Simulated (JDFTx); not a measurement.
Ga2Cu(001) slab cut from bulk Ga2Cu (space group P4/mmm, indices of the conventional cell, lattice of the Materials Project entry mp-11359, not re-optimised): 4 atoms in 4 planes, a 1x1 cell of 7.84 Å² (|a| = 2.799, |b| = 2.799 Å), 5.6 Å between the outermost planes, Cu outermost, slab composition Ga2Cu2, cell height 21.8 Å, 8×8×1 k mesh, Fermi smearing 0.01 Ha, no spin polarisation. Whether this polymorph is the ambient one wasn't checked.

Profiles through the double layer of this slab, charged, in linear PCM (GLSSA13), water, 0.5 M KCl; PBE, GBRV ultrasoft potentials, plane waves to 20/100 Ha, a modified build of JDFTx. z is the height above the outermost atoms, φ the plane-averaged electrostatic potential energy of an electron (zero in the bulk liquid), ρ_b the bound charge of solvent and ions, s the cavity shape function (0 in the solid, 1 in the liquid).

```
z (Å)  n (e/Å³)     s  φ (eV)  ρ_b (10⁻³ e/Å³)
-----  --------  ----  ------  ---------------
0.82     0.1473  0.00  -3.796            -0.04
1.27     0.0363  0.00  -1.541            -3.35
1.73     0.0098  0.02  -0.285           -16.50
2.18     0.0029  0.41  -0.099            -1.90
2.64     0.0009  0.96  -0.085             0.81
3.09     0.0003  1.00  -0.076             0.29
3.54     0.0001  1.00  -0.068             0.08
4.00     0.0000  1.00  -0.061             0.01
4.45     0.0000  1.00  -0.055            -0.01
4.91     0.0000  1.00  -0.050            -0.01
5.36     0.0000  1.00  -0.045            -0.01
5.82     0.0000  1.00  -0.040            -0.01
6.27     0.0000  1.00  -0.036            -0.01
6.72     0.0000  1.00  -0.033            -0.01
7.18     0.0000  1.00  -0.029            -0.01
7.63     0.0000  1.00  -0.026            -0.01
```

Q: Is the electrode positively or negatively charged, and roughly by how much?

A: Positively: σ = 15.0 μC/cm² per face. The liquid's bound charge is of the opposite sign overall, and far from the surface φ decays with the screening length (4.3 Å).
